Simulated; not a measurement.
GdB₂Ru₃, first-principles data

GdB$_{2}$Ru$_{3}$:
```cif
data_B2GdRu3
_chemical_formula_sum 'Gd1 B2 Ru3'
_space_group_name_H-M_alt 'P 1'
_space_group_IT_number 1
_cell_length_a 5.49672
_cell_length_b 5.49672
_cell_length_c 3.01661
_cell_angle_alpha 90.000
_cell_angle_beta 90.000
_cell_angle_gamma 120.000
loop_
_space_group_symop_operation_xyz
  'x, y, z'
loop_
_atom_site_label
_atom_site_type_symbol
_atom_site_fract_x
_atom_site_fract_y
_atom_site_fract_z
_atom_site_occupancy
Gd1 Gd 0.00000 0.00000 0.00000 1
B1 B 0.33333 0.66667 0.00000 1
B2 B 0.66667 0.33333 0.00000 1
Ru1 Ru 0.50000 0.00000 0.50000 1
Ru2 Ru 0.50000 0.50000 0.50000 1
Ru3 Ru 0.00000 0.50000 0.50000 1
```
The run is spin-polarised; directions of the spins, atom by atom: ↓ 0 0 ↑ ↑ ↑ (large on Gd, small on Ru).

Space group P6/mmm (No. 191); conventional cell a = 5.497 Å, b = 5.497 Å, c = 3.017 Å, α = 90.00°, β = 90.00°, γ = 120.00°.

Method: the unnamed program at the r²SCAN level (PAW). The cell and atoms are relaxed at this level. Other levels are named where they apply.

**Cell and energy**

```yaml
volume_per_atom: 13.16 Å³
density: 10.14 g/cm³
Formation energy from the elements (no fitted shifts): -0.49 eV/atom
```

**Electronic structure**

```yaml
electronic_character: metallic (no gap)
Density of states at the Fermi level: 0.63 states/eV per atom (mean over ±0.08 eV)
```

**Magnetism**

```yaml
magnetic_order: ferrimagnetic (Gd moments parallel to each other, small Ru moments of about 0.2 μB opposed to them)
net_moment: 1.10 μB per atom
```

**Charges**

```yaml
bader_charges: Gd +1.51, B -0.31, Ru -0.30 e
```

The workflow started from a Materials Project entry (that database holds measured and hypothetical structures alike); the Crystallography Open Database files this formula in space group No. 191, but the cells were not matched. Its standing as an ambient phase is unchecked. The cell was relaxed with r²SCAN under the symmetry of its start; whether a distortion lowers the energy is not shown. Two collinear starts, compared on coarse meshes, ended in this same state up to a flip of all spins. The cell holds one Gd atom, so antiferromagnetic order among the Gd atoms was not tried, and this is not a proven ground state. The 4f shell is in the valence, and the state reached may lie above the lowest one. Other orbital occupations within this spin state were not tried. No Hubbard U is applied. The references are the lowest solids computed at this level, not always the standard phases. Spin–orbit coupling is left out wherever it is not named.

Potentials: the later of the program's two PAW sets.
